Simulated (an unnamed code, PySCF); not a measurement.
## Data sheet of C2H8Si (SMILES C[SiH2]C)

**Molecular properties.** Dipole moment: 0.73 D (B3LYP/def2-TZVPD, PySCF) [1]. Dipole moment: 0.81 D (PBE/def2-TZVPD, PySCF) [2]. Dipole moment: 0.79 D (PBE0/def2-TZVPD, PySCF) [2]. Highest occupied level: -8.57 eV (B3LYP/def2-TZVPD, PySCF) [1]. Highest occupied level: -7.51 eV (PBE/def2-TZVPD, PySCF) [2]. Highest occupied level: -8.82 eV (PBE0/def2-TZVPD, PySCF) [2]. Mean static polarisability: 56.0 bohr³ (B3LYP/def2-TZVPD, PySCF) [1]. Mean static polarisability: 57.8 bohr³ (PBE/def2-TZVPD, PySCF) [2]. Mean static polarisability: 55.7 bohr³ (PBE0/def2-TZVPD, PySCF) [2]. Orbital gap: 8.62 eV (B3LYP/def2-TZVPD, PySCF) [1]. Orbital gap: 7.19 eV (PBE/def2-TZVPD, PySCF) [2]. Orbital gap: 9.13 eV (PBE0/def2-TZVPD, PySCF) [2]. Atomisation energy: 933.6 kcal/mol (CCSD(T)/CBS(cc-pV(Q+d)Z,cc-pV(5+d)Z) + [CCSDT(Q) - CCSD(T)]/cc-pV(D+d)Z + core + X2C, the unnamed code) [3].

[1] gas phase, geometry B3LYP-D3(BJ)/def2-SVP. [2] gas phase, geometry r2SCAN-D4/def2-SVP. [3] electronic, to ground-state atoms. No spin-orbit coupling.

Levels differ between rows, so values are not all on one footing.
